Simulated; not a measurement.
**Settings compared: Na2TeBr6**

input.yaml:

```yaml
crystal:
  lattice:
    - [0.0, 5.209538, 5.209538]
    - [5.209538, 0.0, 5.209538]
    - [5.209538, 5.209538, 0.0]
  atoms:
    - { symbol: Na, position: [0.25, 0.25, 0.25] }
    - { symbol: Na, position: [0.75, 0.75, 0.75] }
    - { symbol: Te, position: [0.0, 0.0, 0.0] }
    - { symbol: Br, position: [0.7532, 0.2468, 0.2468] }
    - { symbol: Br, position: [0.2468, 0.7532, 0.2468] }
    - { symbol: Br, position: [0.2468, 0.7532, 0.7532] }
    - { symbol: Br, position: [0.7532, 0.2468, 0.7532] }
    - { symbol: Br, position: [0.2468, 0.2468, 0.7532] }
    - { symbol: Br, position: [0.7532, 0.7532, 0.2468] }
  symmetry: { tolerance: 0.0003 }
kpoints:
  mp_grid: { grid: [3, 3, 3], shift: [0, 0, 0] }
magnetization:
  spin_polarized: false
scf:
  occupations: { method: fermi_dirac, width: 0.0274 }
hamiltonian:
  pseudopotentials: { kind: paw }
  xc: pbe
basis:
  ecutwfc: 420
output:
  forces: true
  stress: true
  eigenvalues: true
```

Run with:

```bash
dft run input.yaml --threads 1 --pin off --max-ram 2560MiB --backend cpu --events-out ev --progress --plain --runs-dir out
```

Origin of the cell: a known structure type with other elements, at an estimated volume, so it need not be a known compound.

Output of this run (shortened):

```
SCF iter   1: F=—  HF=-26658.481414 eV  Δρ=7.36e-4  dr2=2.03e-3  defer=2
SCF iter   2: F=—  HF=-26658.484556 eV  Δρ=4.13e-4  dr2=1.15e-3  defer=13
SCF iter   3: F=—  HF=-26658.484502 eV  Δρ=2.14e-4  dr2=2.30e-4
SCF iter   4: F=—  HF=-26658.484577 eV  Δρ=6.93e-5  dr2=3.38e-5
SCF iter   5: F=—  HF=-26658.484507 eV  Δρ=3.53e-5  dr2=1.24e-5
SCF iter   6: F=—  HF=-26658.484505 eV  Δρ=1.44e-5  dr2=1.55e-6
SCF iter   7: F=—  HF=-26658.484505 eV  Δρ=3.36e-6  dr2=1.00e-7
SCF iter   8: F=-26658.484505 eV  HF=-26658.484505 eV  Δρ=5.61e-7  dr2=2.56e-9
SCF 1 converged in 8 iterations: F = -26658.484505 eV  dr2 = 2.56e-9
SCF converged after 8 iterations
Free energy (F): -26658.484505 eV
Harris-Foulkes:  -26658.484505 eV  (|F-HF|=1.84e-9)
Internal energy: -26658.484505 eV  (E = F + TS)
E sigma→0 (E₀):  -26658.484505 eV
Fermi energy:    4.397917 eV
--- Per-component energies (eV) ---
  E_band       = -918.719400
  E_kinetic    = 1229.128805
  E_local      = -6304.392587  (includes V_loc(G=0)·N_el)
  E_nonlocal   = 342.183568
  E_hartree    = 2585.188639
  E_xc         = -1791.641044
  E_vxc        = -828.706149  (∫ρ·V_xc dr)
  E_paw        = -18667.719048  (= ΣΔE_a)
  E_vpaw       = -527.311442  (= ΣTr[D̂ρ^β])
  E_aug_tail   = -0.000171  (compensation charges beyond the density's cutoff)
  E_ewald      = -4051.232666
  E_smearing   = -0.000000  (= −TS)
  Σ components = -26658.484505   (vs F -26658.484505, Δ=0.00e0)
--- Forces (eV/Å), atoms counted from 1 ---
  atom   1  Na    -0.000000     0.000000    -0.000000
  atom   2  Na    -0.000000     0.000000    -0.000000
  atom   3  Te    -0.000000     0.000000    -0.000000
  atom   4  Br     1.542258    -0.000000    -0.000000
  atom   5  Br     0.000000     1.542258     0.000000
  atom   6  Br    -1.542258     0.000000    -0.000000
  atom   7  Br    -0.000000    -1.542258     0.000000
  atom   8  Br     0.000000     0.000000     1.542258
  atom   9  Br    -0.000000     0.000000    -1.542258
  max |Σ_I F_I| component: 1.08e-15 eV/Å
--- Stress (GPa, compression-positive) ---
        4.905317       0.000000      -0.000000
        0.000000       4.905317       0.000000
       -0.000000       0.000000       4.905317
  P = ⅓ Tr σ = 4.9053 GPa (49.053 kbar)
```

The same input was run again with these changes:

1. `basis.ecutrho_ratio` default → 6; `scf.convergence.dr2_threshold` default → 1.0e-09; `scf.mixing.algorithm` default → msr1; `scf.mixing.beta` default → 0.7
2. `hamiltonian.dispersion` default → d4
3. `scf.occupations.width` 0.0274 → 0.15; `basis.ecutwfc` 420 → "600 eV"
4. `scf.convergence.dr2_threshold` default → 0.0; `scf.max_iter` default → 100

```csv
run,end,SCF iterations,P (GPa),max force component (eV/Å),moment (μB),ΔE(σ→0) (meV/atom)
base,converged,8,4.91,1.542,–,0
1,converged,8,4.91,1.542,–,0.00
2,converged,8,3.81,1.550,–,–
3,converged,7,4.90,1.542,–,-0.91
4,input refused,0,–,–,–,–
```

Energies are compared only where functional, datasets, charge and starting cell are the same.

Caveats of the base run: no spin-orbit coupling, though heavy elements are present.

The base run ran for 3.8 s on 1 thread of Arm Neoverse V2, with other jobs on the host, peak memory 0.47 GiB, from the program's own first density.
